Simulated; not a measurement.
The relaxed structure here is a generated cell of Mo: the first start was made by placing the elements on the sites of a structure type, and the end was not matched to a known phase here, so it may be hypothetical. Known forms of Mo include space group No. 229.

One stationary structure of Mo. Space group P6/mmm (No. 191), AFLOW prototype A_hP1_191_a (A_f, as in Sn). The numbers are results of PBEsol (plane waves to 420 eV, PAW, scalar-relativistic), not measurements.

```cif
data_Mo
_chemical_formula_sum 'Mo1'
_space_group_name_H-M_alt 'P6/mmm'
_space_group_IT_number 191
_space_group_name_Hall '-P 6 2'
_cell_length_a 2.74165
_cell_length_b 2.74165
_cell_length_c 2.49973
_cell_angle_alpha 90.000
_cell_angle_beta 90.000
_cell_angle_gamma 120.000
loop_
_atom_site_label
_atom_site_type_symbol
_atom_site_symmetry_multiplicity
_atom_site_Wyckoff_symbol
_atom_site_fract_x
_atom_site_fract_y
_atom_site_fract_z
_atom_site_occupancy
Mo1 Mo 1 a 0.00000 0.00000 0.00000 1
```

```json
{
  "volume_per_atom": "16.27 Å³",
  "band_gap": "zero (metallic)",
  "Density of states at the Fermi level": "about 0.82 states/eV/atom (0.05 eV Fermi–Dirac broadening, 19×19×18 k-mesh)",
  "shortest_distances": "Mo–Mo 2.50 Å",
  "k-mesh": "19×19×18"
}
```

No spin polarisation in the result.

The run could not lose the symmetry of its start: the end is stationary, and may be a saddle point rather than a minimum.
